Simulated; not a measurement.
Given:

KNbO3:
```cif
data_KNbO3
_chemical_formula_sum 'K1 Nb1 O3'
_space_group_name_H-M_alt 'P 1'
_space_group_IT_number 1
_cell_length_a 3.95354
_cell_length_b 3.95354
_cell_length_c 3.95354
_cell_angle_alpha 90.000
_cell_angle_beta 90.000
_cell_angle_gamma 90.000
loop_
_space_group_symop_operation_xyz
  'x, y, z'
loop_
_atom_site_label
_atom_site_type_symbol
_atom_site_fract_x
_atom_site_fract_y
_atom_site_fract_z
_atom_site_occupancy
K1 K 0.00000 0.00000 0.00000 1
Nb1 Nb 0.50000 0.50000 0.50000 1
O1 O 0.00000 0.50000 0.50000 1
O2 O 0.50000 0.50000 0.00000 1
O3 O 0.50000 0.00000 0.50000 1
```

This is the LDA-relaxed structure.

### Question
All from LDA in a plane-wave PAW code, unless another level is named. Estimate the smallest direct gap on the standard path.

### Answer
2.20 eV.

### Question
Next, the electron effective mass, band 3 of 3 at the edge?

### Answer
0.25 along [100], 0.25 along [110], 0.34 along [111] (mₑ).

### Question
Give the formation energy from the elements (no fitted shifts).

### Answer
-2.70 eV/atom.

### Question
What about the weight of the valence-edge state by species (Voronoi cells)?

### Answer
O 99 %.

Space group Pm-3m (cubic perovskite). This is a known high-temperature phase of the composition, computed here at zero pressure and temperature. The LDA relaxation kept the symmetry of its start. At this level the phase is dynamically unstable (imaginary phonons). The run is not spin-polarised. The references are the lowest solids computed at this level, not always the standard phases (solids in place of the gases). Spin–orbit coupling is left out wherever it is not named.

Potentials: the later of the program's two PAW sets.
